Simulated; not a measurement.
Mo₂ZrC₂O₂:
```yaml
crystal:
  lattice:
    - [3.00790, 0.00000, 0.00000]
    - [-1.50395, 2.60492, 0.00000]
    - [0.00000, 0.00000, 42.00000]
  atoms:
    - { symbol: O, position: [0.66667, 0.33333, 0.40766] }
    - { symbol: Mo, position: [0.33333, 0.66667, 0.43544] }
    - { symbol: C, position: [0.66667, 0.33333, 0.46540] }
    - { symbol: Zr, position: [0.00000, 0.00000, 0.50000] }
    - { symbol: C, position: [0.33333, 0.66667, 0.53460] }
    - { symbol: Mo, position: [0.66667, 0.33333, 0.56456] }
    - { symbol: O, position: [0.33333, 0.66667, 0.59234] }
```
Free-standing layer in the xy plane with vacuum along z and no interaction between images.

Relaxed with r²SCAN+D4.

Task: All from plane-wave PAW r²SCAN+D4, unless another level is named. Give the electronic character.

Result: no gap, with almost no states at the Fermi level.

Task: Give the gap with spin–orbit coupling.

Result: about 0.07 eV on the mesh and path.

Task: And the work function?

Result: 6.76 eV.

Space group P-3m1 (ordered double-metal MXene-type). The layer was typed in or built on a layer type; whether it exists free-standing was not checked. Symmetry was held in the r²SCAN+D4 relaxation; its stability against distortions is not shown here. No spin polarisation was allowed. No Hubbard U is applied. A small band overlap can be real or an error of a semilocal functional. Spin–orbit coupling is left out wherever it is not named.

Potentials: the later of the program's two PAW sets.
